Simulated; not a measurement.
Data:

In$_{2}$GaAs$_{3}$:
Space group I-4m2 (No. 119); a = 4.207 Å, b = 4.207 Å, c = 17.977 Å, α = 90.00°, β = 90.00°, γ = 90.00°

```json
[
 {"atom": "In", "site": "4e", "symmetry": "2mm.", "x": "0.0000", "y": "0.0000", "z": "0.3372"},
 {"atom": "Ga", "site": "2a", "symmetry": "-4m2", "x": "0.0000", "y": "0.0000", "z": "0.0000"},
 {"atom": "As", "site": "2d", "symmetry": "-4m2", "x": "0.5000", "y": "0.0000", "z": "0.2500"},
 {"atom": "As", "site": "4f", "symmetry": "2mm.", "x": "0.0000", "y": "0.5000", "z": "0.0749"}
]
```
(The calculation used a cell of 6 atoms; values per cell refer to that cell.)

This is the r²SCAN-relaxed structure.

Task: All from the unnamed program at the r²SCAN level (PAW), unless another level is named. Give the Bader charges.

Result: In +0.83, Ga +0.77, As -0.85 to -0.79 e.

The workflow started from a Materials Project entry (that database holds measured and hypothetical structures alike); the Crystallography Open Database copy checked does not list it. With In and Ga taken as one species the cell has the higher symmetry F-43m, so it may be an ordered model of a mixed-site phase. Its standing as an ambient phase is unchecked. Symmetry was held in the r²SCAN relaxation; its stability against distortions is not shown here.

Potentials: the later of the program's two PAW sets.
